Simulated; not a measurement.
YCuO$_{2}$ in space group R-3m (No. 166; Y on 3b, Cu on 3a, O on 6c) under volume change, plane-wave PAW r²SCAN, shape and atoms relaxed at each volume.

| V (Å³/atom) | E − E(relaxed) (meV/atom) | P (GPa) |
|---|---|---|
| 13.933 | 56.2 | 14.13 |
| 14.393 | 23.7 | 8.70 |
| 14.852 | 5.6 | 4.02 |
| 15.311 | 0.0 | 0.00 |
| 15.771 | 5.1 | -3.45 |
| 16.230 | (withheld) | (withheld) |
| 16.689 | (withheld) | (withheld) |

Problem. What belongs in the gaps?

Solution. 
- 16.230, E − E(relaxed) (meV/atom): 19.3
- 16.230, P (GPa): -6.42
- 16.689, E − E(relaxed) (meV/atom): 41.5
- 16.689, P (GPa): -8.96

Problem. What does a third-order Birch–Murnaghan fit give for V₀, B₀ and B′?

Solution. V₀ = 15.31 Å³/atom, B₀ = 124 GPa, B′ = 4.0.

The workflow started from a Materials Project entry (that database holds measured and hypothetical structures alike); the Crystallography Open Database copy checked does not list it. Whether it is the stable phase at ambient conditions was not checked. The cell was relaxed with r²SCAN under the symmetry of its start; its stability against distortions is not shown here. The run is not spin-polarised. No Hubbard U is applied. Spin–orbit coupling is left out wherever it is not named.

Potentials: the later of the program's two PAW sets.
